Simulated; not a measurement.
Given:

Rb2ScAgCl6:
```
CELL_PARAMETERS angstrom
      0.00000     5.17947     5.17947
      5.17947     0.00000     5.17947
      5.17947     5.17947     0.00000
ATOMIC_POSITIONS crystal
  Rb 0.75000 0.75000 0.75000
  Rb 0.25000 0.25000 0.25000
  Sc 0.00000 0.00000 0.00000
  Ag 0.50000 0.50000 0.50000
  Cl 0.76021 0.23979 0.23979
  Cl 0.23979 0.76021 0.76021
  Cl 0.23979 0.76021 0.23979
  Cl 0.76021 0.23979 0.76021
  Cl 0.23979 0.23979 0.76021
  Cl 0.76021 0.76021 0.23979
```

This is the r²SCAN-relaxed structure.

Question: All from plane-wave PAW r²SCAN, unless another level is named. Estimate the Bader charges.

Answer: Rb +0.90, Sc +2.01, Ag +0.66, Cl -0.74 e.

Space group Fm-3m. The workflow started from a Materials Project entry (that database holds measured and hypothetical structures alike); the Crystallography Open Database copy checked does not list it. Its standing as an ambient phase is unchecked. The cell was relaxed with r²SCAN under the symmetry of its start; its stability against distortions is not shown here. No spin polarisation was allowed.

Potentials: the later of the program's two PAW sets.
